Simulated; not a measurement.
Mg2TeS as one 4-atom ordering on the zincblende lattice was relaxed with r2SCAN, strained in 2 ways (changes of length per length), its atoms relaxed again with r2SCAN, and run with PBE. No spin polarisation and no zero-point or thermal motion; the cell was built from a prototype and may be hypothetical.

Biaxial +3.59 % in x and y, z held. Input:
```yaml
crystal:
  lattice:
    - [4.4540340332, 0.0, 0.0]
    - [0.0, 4.4540340332, 0.0]
    - [0.0, 0.0, 6.0079188972]
  atoms:
    - { symbol: S, position: [0.0, 0.0, 0.0] }
    - { symbol: Mg, position: [0.0, 0.5, 0.7855432512] }
    - { symbol: Te, position: [0.5, 0.5, 0.5] }
    - { symbol: Mg, position: [0.5, 0.0, 0.2144567488] }
kpoints:
  mp_grid: { grid: [6, 6, 4] }
  band_path:
    path:
      - [0.0, 0.0, 0.0]
      - [0.0, 0.5, 0.0]
      - [0.5, 0.5, 0.0]
      - [0.0, 0.0, 0.5]
      - [0.0, 0.5, 0.5]
      - [0.5, 0.5, 0.5]
    npoints: 1
hamiltonian:
  xc: pbe
scf:
  occupations: { method: fermi_dirac, width: 0.02 }
  n_extra_bands: 5
output:
  forces: true
  stress: true
  eigenvalues: true
```

Main results, then levels in eV from the Fermi energy at the points of the path (names of the unstrained zone, bands numbered from 0):
```
Crystal: 4 atoms, lattice volume = 119.188 Å³
Basis set: ecut = 420 eV, 2381 PW (Γ)
Symmetry: 8 space group operations
Space group: P-4m2 (ITA 115)
k-points: 30 of 144 (time reversal used)
Free energy (F): -11733.994702 eV
Fermi energy:    4.576022 eV
--- Forces (eV/Å), atoms counted from 1 ---
  atom   1  S       0.00000      0.00000      0.00000
  atom   2  Mg      0.00000      0.00000      0.02130
  atom   3  Te      0.00000      0.00000      0.00000
  atom   4  Mg      0.00000      0.00000    -0.02130
--- Stress (GPa, compression-positive) ---
       -2.292114       0.000000       0.000000
        0.000000      -2.292114       0.000000
        0.000000       0.000000      -1.553923
  P = ⅓ Tr σ = -2.0461 GPa (-20.461 kbar)
```
```tsv
point	band_18	band_19	band_20	band_21	band_22	band_23
Γ	-1.205	-0.910	-0.910	0.854	2.530	2.935
X	-2.452	-2.372	-0.946	3.302	3.654	4.084
M	-2.127	-2.127	-1.945	1.731	2.520	3.263
Z	-2.597	-1.173	-1.173	2.870	3.410	3.779
R	-1.533	-1.486	-0.893	2.042	3.125	4.658
A	-2.771	-2.619	-2.430	3.884	3.936	4.735
```

With PBE the valence top lies at R and the conduction bottom at Γ, 1.75 eV higher; the smallest vertical gap, at Γ, is 1.76 eV. Least and direct gap differ so little that the kind isn't settled. With the atoms held, the mean pressure is -2.05 GPa (compression positive).

Problem. Isotropic -3.35 % on every length gives these blocks instead:
```yaml
crystal:
  lattice:
    - [4.1556365413, 0.0, 0.0]
    - [0.0, 4.1556365413, 0.0]
    - [0.0, 0.0, 5.8066536142]
  atoms:
    - { symbol: S, position: [0.0, 0.0, 0.0] }
    - { symbol: Mg, position: [0.0, 0.5, 0.7875290273] }
    - { symbol: Te, position: [0.5, 0.5, 0.5] }
    - { symbol: Mg, position: [0.5, 0.0, 0.2124709727] }
```
What comes out?

Solution.
```
Crystal: 4 atoms, lattice volume = 100.277 Å³
Basis set: ecut = 420 eV, 1939 PW (Γ)
Symmetry: 8 space group operations
Space group: P-4m2 (ITA 115)
k-points: 30 of 144 (time reversal used)
Free energy (F): -11733.800277 eV
Fermi energy:    6.429684 eV
--- Forces (eV/Å), atoms counted from 1 ---
  atom   1  S       0.00000      0.00000      0.00000
  atom   2  Mg      0.00000      0.00000      0.02841
  atom   3  Te      0.00000      0.00000      0.00000
  atom   4  Mg      0.00000      0.00000    -0.02841
--- Stress (GPa, compression-positive) ---
        6.752152       0.000000       0.000000
        0.000000       6.752152       0.000000
        0.000000       0.000000       6.413111
  P = ⅓ Tr σ = 6.6391 GPa (66.391 kbar)
```
```tsv
point	band_18	band_19	band_20	band_21	band_22	band_23
Γ	-1.520	-0.985	-0.985	0.856	2.693	3.003
X	-2.961	-2.937	-0.946	3.557	3.600	4.792
M	-2.649	-2.649	-2.366	1.220	2.072	3.082
Z	-3.160	-1.287	-1.287	2.744	3.745	3.815
R	-1.978	-1.834	-0.879	2.248	3.504	4.653
A	-3.396	-3.316	-2.974	3.567	3.644	5.168
```
With PBE the valence top lies at R and the conduction bottom at Γ, 1.73 eV higher; the smallest vertical gap, at Γ, is 1.84 eV. The mean pressure at these positions is +6.64 GPa, compression counted positive.

Spin-orbit coupling is left out, which matters wherever the heavy atoms make up the band edges.

Run times: of two timed runs behind this (PBE single point; inputs of 4 atoms), the shorter needed 2.7 s of wall time and the longer 3.2 s, on 4 threads (processor not recorded). Launch command: `dft run input.yaml --threads 4 --pin off --max-ram 3686MiB --backend cpu --events-out ev --progress --plain --runs-dir out`. The program was a development build.
